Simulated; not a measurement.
Geometry optimisation: input, command and trajectory.

```yaml
crystal:
  lattice:
    - [5.2128156562, 0.0, 0.0]
    - [0.0, -5.2128156562, 0.0]
    - [0.0, 0.0, -5.2128156562]
  atoms:
    - { symbol: Ti, position: [0.0, 1.0, 1.0] }
    - { symbol: Ti, position: [0.5, 0.5, 1.0] }
    - { symbol: Ti, position: [0.5, 1.0, 0.5] }
    - { symbol: Ti, position: [0.0, 0.5, 0.5] }
    - { symbol: Sn, position: [0.5, 0.0, 0.0] }
    - { symbol: Sn, position: [0.0, 0.5, 0.0] }
    - { symbol: Sn, position: [0.0, 0.0, 0.5] }
    - { symbol: C, position: [0.5, 0.5, 0.5] }
basis:
  ecutwfc: 420
kpoints:
  mp_grid: { grid: [8, 8, 8] }
hamiltonian:
  xc: pbesol
scf:
  occupations: { method: gaussian, width: 0.1 }
output:
  forces: true
  stress: true
  eigenvalues: true
relax:
  adjacent_minimum: "off"
  f_tol: 0.015
  max_steps: 60
  cell: { stress_tol: 0.15 }
```

```bash
dft run input.yaml --threads 1 --pin off --max-ram 2560MiB --backend cpu --events-out ev --progress --plain --runs-dir out
```

Method: DFT PBEsol, scalar-relativistic, plane waves, PAW.

Of 5 frames 5 are shown, positions in Å and forces in eV/Å; the SCF threshold varies from step to step. Steps run on the plane waves of an earlier cell, with a Pulay correction in the pressure. The basis is chosen afresh for the last frame, the zero of the energies, and at times for earlier ones too; energy and pressure step there, also at an unchanged geometry.

```xyz
8
Lattice="5.2128 0.0000 0.0000 0.0000 -5.2128 0.0000 0.0000 0.0000 -5.2128" Properties=species:S:1:pos:R:3:forces:R:3 pbc="T T T" step=1 free_energy_over_end_meV_per_atom=15.22 pressure_GPa=5.77
Ti    0.0000   -5.2128   -5.2128    0.0000    0.0000    0.0000
Ti    2.6064   -2.6064   -5.2128    0.0000    0.0000    0.0000
Ti    2.6064   -5.2128   -2.6064    0.0000    0.0000    0.0000
Ti    0.0000   -2.6064   -2.6064    0.0000    0.0000    0.0000
Sn    2.6064    0.0000    0.0000    0.0000    0.0000    0.0000
Sn    0.0000   -2.6064    0.0000    0.0000    0.0000    0.0000
Sn    0.0000    0.0000   -2.6064    0.0000    0.0000    0.0000
C     2.6064   -2.6064   -2.6064    0.0000    0.0000    0.0000
8
Lattice="5.3539 0.0000 0.0000 0.0000 -5.3539 0.0000 0.0000 0.0000 -5.3539" Properties=species:S:1:pos:R:3:forces:R:3 pbc="T T T" step=2 free_energy_over_end_meV_per_atom=6.74 pressure_GPa=-3.19
Ti    0.0000   -5.3539   -5.3539    0.0000    0.0000    0.0000
Ti    2.6770   -2.6770   -5.3539    0.0000    0.0000    0.0000
Ti    2.6770   -5.3539   -2.6770    0.0000    0.0000    0.0000
Ti    0.0000   -2.6770   -2.6770    0.0000    0.0000    0.0000
Sn    2.6770    0.0000    0.0000    0.0000    0.0000    0.0000
Sn    0.0000   -2.6770    0.0000    0.0000    0.0000    0.0000
Sn    0.0000    0.0000   -2.6770    0.0000    0.0000    0.0000
C     2.6770   -2.6770   -2.6770    0.0000    0.0000    0.0000
8
Lattice="5.3020 0.0000 0.0000 0.0000 -5.3020 0.0000 0.0000 0.0000 -5.3020" Properties=species:S:1:pos:R:3:forces:R:3 pbc="T T T" step=3 free_energy_over_end_meV_per_atom=0.44 pressure_GPa=-0.26
Ti    0.0000   -5.3020   -5.3020    0.0000    0.0000    0.0000
Ti    2.6510   -2.6510   -5.3020    0.0000    0.0000    0.0000
Ti    2.6510   -5.3020   -2.6510    0.0000    0.0000    0.0000
Ti    0.0000   -2.6510   -2.6510    0.0000    0.0000    0.0000
Sn    2.6510    0.0000    0.0000    0.0000    0.0000    0.0000
Sn    0.0000   -2.6510    0.0000    0.0000    0.0000    0.0000
Sn    0.0000    0.0000   -2.6510    0.0000    0.0000    0.0000
C     2.6510   -2.6510   -2.6510    0.0000    0.0000    0.0000
8
Lattice="5.2975 0.0000 0.0000 0.0000 -5.2975 0.0000 0.0000 0.0000 -5.2975" Properties=species:S:1:pos:R:3:forces:R:3 pbc="T T T" step=4 free_energy_over_end_meV_per_atom=0.39 pressure_GPa=0.01
Ti    0.0000   -5.2975   -5.2975    0.0000    0.0000    0.0000
Ti    2.6488   -2.6488   -5.2975    0.0000    0.0000    0.0000
Ti    2.6488   -5.2975   -2.6488    0.0000    0.0000    0.0000
Ti    0.0000   -2.6488   -2.6488    0.0000    0.0000    0.0000
Sn    2.6488    0.0000    0.0000    0.0000    0.0000    0.0000
Sn    0.0000   -2.6488    0.0000    0.0000    0.0000    0.0000
Sn    0.0000    0.0000   -2.6488    0.0000    0.0000    0.0000
C     2.6488   -2.6488   -2.6488    0.0000    0.0000    0.0000
8
Lattice="5.2975 0.0000 0.0000 0.0000 -5.2975 0.0000 0.0000 0.0000 -5.2975" Properties=species:S:1:pos:R:3:forces:R:3 pbc="T T T" step=5 free_energy_over_end_meV_per_atom=0.00 pressure_GPa=0.03
Ti    0.0000   -5.2975   -5.2975    0.0000    0.0000    0.0000
Ti    2.6488   -2.6488   -5.2975    0.0000    0.0000    0.0000
Ti    2.6488   -5.2975   -2.6488    0.0000    0.0000    0.0000
Ti    0.0000   -2.6488   -2.6488    0.0000    0.0000    0.0000
Sn    2.6488    0.0000    0.0000    0.0000    0.0000    0.0000
Sn    0.0000   -2.6488    0.0000    0.0000    0.0000    0.0000
Sn    0.0000    0.0000   -2.6488    0.0000    0.0000    0.0000
C     2.6488   -2.6488   -2.6488    0.0000    0.0000    0.0000
```

It took 90 s on 1 thread of AMD EPYC 7R43 64-Core Processor (Zen 3), with other jobs on the host, peak memory 0.61 GiB.